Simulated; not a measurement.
A starting guess for VN:

```xyz
2
Lattice="0.0000 2.3118 2.3118 2.3118 0.0000 2.3118 2.3118 2.3118 0.0000" Properties=species:S:1:pos:R:3 pbc="T T T"
N      3.4677     3.4677     3.4677
V      0.0000     0.0000     0.0000
```
Starting moments (μB, in the order of the atoms N V): 0.0 2.0.

### Question
What pressure does DFT-PBEsol with PAW potentials find here?

### Answer
-25.5 GPa.

### Question
Cell and atoms are relaxed under the start's symmetry. What changes?

### Answer
The volume shrinks by 14.8 % and the energy changes by -170 meV/atom; space group F-43m. Structure at the end of this first relaxation, on a coarse k-mesh:
```xyz
2
Lattice="0.0000 2.1913 2.1913 2.1913 0.0000 2.1913 2.1913 2.1913 0.0000" Properties=species:S:1:pos:R:3 pbc="T T T"
N      3.2870     3.2870     3.2870
V      0.0000     0.0000     0.0000
```

A made-up cell: these elements were put on the sites of a structure type; the Crystallography Open Database copy checked does not list it. It is not the phase usual at ambient conditions (space group No. 225). The PBEsol relaxation kept the symmetry of its start; its stability against distortions is not shown here. The relaxation shown starts from the moments given but does not keep them: it ends with only about 0.1 μB per cell, and this state is not proven to be the lowest. The cell computed holds one magnetic atom, so no antiferromagnetic order was within reach.

Potentials: the later of the program's two PAW sets.
